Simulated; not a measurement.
Input:

Input:
```yaml
crystal:
  lattice:
    - [0.0, 2.0054806955, 2.0054806955]
    - [2.0054806955, 0.0, 2.0054806955]
    - [2.0054806955, 2.0054806955, 0.0]
  atoms:
    - { symbol: Al, position: [0.5, 0.5, 0.5] }
    - { symbol: N, position: [0.0, 0.0, 0.0] }
kpoints:
  mp_grid: { grid: [12, 12, 12] }
  band_path:
    path:
      - [[0.0, 0.0, 0.0], [0.5, 0.0, 0.5], [0.625, 0.25, 0.625]]  # Γ-X-U
      - [[0.375, 0.375, 0.75], [0.0, 0.0, 0.0], [0.5, 0.5, 0.5], [0.5, 0.25, 0.75], [0.5, 0.0, 0.5]]  # K-Γ-L-W-X
      - [VBM, CBM]
    npoints: 18
basis: { xc_grid: 2 }
hamiltonian:
  xc: lda
  pseudopotentials: { kind: paw }
scf:
  n_extra_bands: 8
  convergence: { dr2_threshold: 0.0000000001 }
  occupations: { method: fixed }
checkpoint: { write: static.run }
output:
  forces: true
  stress: true
  eigenvalues: true
  cutoff_correction: 700 eV
  dos:
    e_range: [-15.0, 12.0]
    de: 0.05
    nscf_kmesh: { grid: [18, 18, 18] }
    projected: { site_lists: { cell: [Al, N] } }
```

Output (shortened):

```
Pseudopotential: Al, paw, valence charge 3
Pseudopotential: N, paw, valence charge 5
Functional definition: SPW92
Crystal: 2 atoms, lattice volume = 16.132 Å³
Basis set: ecut = 420 eV, 331 PW (Γ), exchange–correlation on 40×40×40 points (8 copies of the dense FFT grid, shifted against one another)
Bands: 12, of which v1, the nominal top of the filled ones, is band 4 counted from 1 (3 counted from 0)
Symmetry: 48 space group operations
Space group: Fm-3m (ITA 225), of the structure as read, at distance tolerance 2.5e-5 Å
k-points: 72 of 1728
SCF iter   1: F=—  HF=-889.668339 eV  |F-HF|=—  |Δ(HF+E_count)|=         —  Δρ=9.88e-3  dr2=1.58e-2  ethr=1.77e-3  ⟨swp⟩=4.2  Hψ=4448  notcnv=0  defer=346
preconditioner: auto → none
SCF iter   2: F=—  HF=-889.663412 eV  |F-HF|=—  |Δ(HF+E_count)|=   4.93e-3  Δρ=4.60e-3  dr2=1.51e-3  ethr=1.97e-4  ⟨swp⟩=2.0  Hψ=1587  notcnv=0  defer=423
SCF iter   3: F=—  HF=-889.662903 eV  |F-HF|=—  |Δ(HF+E_count)|=   5.09e-4  Δρ=1.66e-3  dr2=1.65e-4  ethr=1.89e-5  ⟨swp⟩=2.6  Hψ=1083  notcnv=0  defer=408
SCF iter   4: F=—  HF=-889.662830 eV  |F-HF|=—  |Δ(HF+E_count)|=   7.27e-5  Δρ=1.77e-4  dr2=1.60e-6  ethr=2.06e-6  ⟨swp⟩=2.4  Hψ=904  notcnv=0  defer=413
SCF iter   5: F=—  HF=-889.662830 eV  |F-HF|=—  |Δ(HF+E_count)|=   5.93e-8  Δρ=8.39e-6  dr2=3.87e-9  ethr=2.00e-8  ⟨swp⟩=2.1  Hψ=996  notcnv=0  defer=190
SCF iter   6: F=—  HF=-889.662829 eV  |F-HF|=—  |Δ(HF+E_count)|=   6.35e-7  Δρ=8.94e-7  dr2=5.94e-11  ethr=1.25e-12  ⟨swp⟩=8.7  Hψ=4228  notcnv=0
SCF iter   7: F=-889.662829 eV  HF=-889.662829 eV  |F-HF|=1.14e-13  |Δ(HF+E_count)|=  9.66e-12  Δρ=5.86e-8  dr2=1.45e-13  ethr=1.00e-12  ⟨swp⟩=2.2  Hψ=2164  notcnv=0
SCF 1 converged in 7 iterations: F = -889.662829 eV  dr2 = 1.45e-13
NSCF: frozen V_eff on 16 k-points
NSCF: frozen V_eff on 16 k-points
NSCF: frozen V_eff on 16 k-points
NSCF: frozen V_eff on 7 k-points
NSCF: frozen V_eff on 5 k-points
NSCF: frozen V_eff on 5 k-points
NSCF: frozen V_eff on 5 k-points
NSCF: frozen V_eff on 5 k-points
NSCF: frozen V_eff on 5 k-points
NSCF: frozen V_eff on 129 k-points
NSCF: frozen V_eff on 195 k-points
SCF converged after 7 iterations
Free energy (F): -889.662829 eV
Harris-Foulkes:  -889.662829 eV  (|F-HF|=1.14e-13)
Internal energy: -889.662829 eV  (E = F + TS)
E sigma→0 (E₀):  -889.662829 eV
Estimated correction to a cutoff of 700 eV: -0.006696 eV
Fermi energy:    11.282697 eV
--- Per-component energies (eV) ---
  E_band       = 38.936651
  E_kinetic    = 163.662014
  E_local      = -167.661318  (includes V_loc(G=0)·N_el)
  E_nonlocal   = 56.398966
  E_hartree    = 60.542394
  E_xc         = -102.437538
  E_vxc        = -110.046218  (∫ρ·V_xc dr)
  E_paw        = -561.800037  (= ΣΔE_a)
  E_vpaw       = -24.501674  (= ΣTr[D̂ρ^β])
  E_aug_tail   = 0.000091  (compensation charges beyond the density's cutoff)
  E_ewald      = -338.503162
  E_core_change = 0.135761  (= ΣΔE_core)
  E_smearing   =  0.000000  (= −TS)
  E_closure    =  0.000000  (closes the sum)
  Σ components = -889.662829   (vs F -889.662829, Δ=0.00e0)
  [band-id]    e_kinetic+e_local+e_nonlocal+2·e_hartree+e_vxc+e_vpaw+e_augmentation_tail = 38.936649   (vs E_band 38.936651, Δ=-1.66e-6)
--- Forces (eV/Å), atoms counted from 1 ---
  atom   1  Al     0.00000000     0.00000000     0.00000000
  atom   2  N      0.00000000     0.00000000     0.00000000
  max |Σ_I F_I| component: 0.0 eV/Å
--- Stress (GPa, compression-positive) ---
        0.001086       0.000000       0.000000
        0.000000       0.001086       0.000000
        0.000000       0.000000       0.001086
  P = ⅓ Tr σ = 0.0011 GPa (0.011 kbar)
--- Band table (eV; the first three rows and the last of 72) ---
  k-point 0: bands = ["-6.3357", "11.2827", "11.2827", "11.2827", "17.3867", "23.3277", "23.3277", "23.3277", "28.7076", "28.9411", "28.9411", "30.2645"]
  k-point 1: bands = ["-6.1883", "10.5595", "11.1922", "11.1922", "17.8244", "22.6603", "23.5548", "23.5548", "27.7236", "27.7236", "29.6228", "30.5628"]
  k-point 2: bands = ["-5.7543", "8.8912", "10.9573", "10.9573", "18.4439", "22.0232", "23.9133", "23.9133", "26.8072", "26.8072", "29.2349", "33.4492"]
  k-point 71: bands = ["-1.6923", "5.4315", "5.4315", "7.2786", "19.4744", "22.0195", "22.0195", "23.6826", "30.6030", "30.6030", "36.3803", "38.9564"]
```

Cost: about 6 core-seconds (a rough figure) on shared cores.

This is a known high-pressure phase of the composition, computed here at zero pressure and temperature. Symmetry was held in the LDA relaxation; phonons on a q-mesh show no instability.

Potentials: the later of the program's two PAW sets.

The program is a plane-wave DFT code.
